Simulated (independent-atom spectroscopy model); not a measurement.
**X-ray reflectivity of Sc / GaAs**

Simulated: specular X-ray reflectivity by Parratt recursion with Névot-Croce roughness and Henke factors; no beam divergence or background; θ is the grazing angle of incidence, not 2θ. Photon energy 17479.3 eV; layers from the top.

```
layer  density (g/cm³)  thickness (nm)  roughness of its top (nm)
   Sc              2.7            21.6                       0.99
 GaAs             5.32       substrate                       0.59
```

(θ (°), log₁₀ R): (0.070, -0.01), (0.090, -0.02), (0.110, -0.07), (0.130, -0.35), (0.150, -0.54), (0.170, -1.77), (0.190, -2.04), (0.210, -1.73), (0.230, -2.02), (0.250, -3.01), (0.270, -3.15), (0.290, -2.59), (0.310, -2.69), (0.330, -3.28), (0.350, -4.51), (0.370, -3.39), (0.390, -3.25), (0.410, -3.54), (0.430, -4.44), (0.450, -4.31), (0.470, -3.85), (0.490, -3.90), (0.510, -4.35), (0.530, -5.04), (0.550, -4.54), (0.570, -4.36), (0.590, -4.55), (0.610, -5.05), (0.630, -5.23), (0.650, -4.92), (0.670, -4.91), (0.690, -5.17), (0.710, -5.55), (0.730, -5.50), (0.750, -5.37), (0.770, -5.45), (0.790, -5.72), (0.810, -5.92), (0.830, -5.86), (0.850, -5.85)

The reflectivity stays below one half from 0.13° on. Away from its ends the grid shows 8 minima deeper than 0.02 in log₁₀ R, and log₁₀ R is -5.8 at 0.85°.
